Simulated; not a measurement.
The guess for TaF5 was made by a generator: random cell by space group and Wyckoff sites (Immm, No. 71). Its size is a rough estimate.

```
CELL_PARAMETERS angstrom
-2.35744 3.08792 3.15497
2.35744 -3.08792 3.15497
2.35744 3.08792 -3.15497
ATOMIC_POSITIONS crystal
Ta 0.50000 0.50000 0.00000
F 0.50000 0.18108 0.68108
F 0.50000 0.81892 0.31892
F 0.77467 0.50000 0.27467
F 0.22533 0.50000 0.72533
F 0.00000 0.00000 0.00000
```

All numbers below come from DFT PBE, scalar-relativistic, plane waves, PAW. Cutoff 420 eV, Gaussian smearing, Γ-centred meshes. Cell and atoms relax first on a coarse mesh, the cell is then made exact in the group found at 0.06 to 0.08 Å, and last on a converged mesh; the steps can't lower the symmetry of their start. No spin polarisation.

A guess keeps its type if space group and coordination stay and the shape of the cell changes little (axis ratios within about 15 %, angles within 6°); the volume may change.

Question: Does it keep its structure type, or change into something else?

Answer: It doesn't keep its type. The symmetry stays Immm (No. 71). The volume per atom grows by 32.6 %, from 15.3 to 20.3 Å³. The shortest distance goes from 1.50 Å (Ta–F) to 1.88 Å (Ta–F). Counting neighbours within 15 % of an atom's shortest distance, the start has F 1/2/4, Ta 4 and the end F 1/2, Ta 6. In detail, at the end Ta has 4 F at 1.88 Å and 2 F at 2.04 Å; F on a site of symmetry m2m has 1 Ta at 1.88 Å; F on a site of symmetry mm2 is surrounded by 1 Ta at 1.88 Å; 1 more site not described.

Space group Immm (No. 71). a = 4.086 Å, b = 7.067 Å, c = 8.439 Å, α = 90.00°, β = 90.00°, γ = 90.00°
```csv
atom,site,symmetry,x,y,z
Ta,2b,mmm,0.5000,0.0000,0.0000
F,4h,m2m,0.5000,0.7341,0.0000
F,4j,mm2,0.0000,0.5000,0.2769
F,2a,mmm,0.0000,0.0000,0.0000
```

Formation energies are uncorrected and refer to the elements' standard structures at the same level (F₂ as a molecule).

Question: At what energy does it end?

Answer: −3.157 eV/atom.

The last run used a 6×6×6 mesh for its 6-atom cell and Gaussian smearing of 0.02 eV. No dispersion correction is applied, so the spacing and binding between layers, chains or molecules are poorly described. Spin–orbit coupling, which can matter for Ta, is left out. Symmetry constrained the relaxation, so the result can be a saddle point. Another cell of the same search, in P2_1/m, lies 80 meV/atom lower, so this cell isn't the stable form at this level.

In counts of neighbours, a slash parts the counts of unlike sites.

Run times: 5 of the runs behind this (inputs of 6 to 12 atoms; 1 unconverged or failed) lasted 8.4 to 81 s of wall time each (median 22 s), on one thread of Intel Xeon 6975P-C (Granite Rapids). Launch command: `dft run input.yaml --threads 1 --pin off --max-ram 2560MiB --backend cpu --events-out ev --progress --plain --runs-dir out`. The hosts were shared, and the program was a development build.
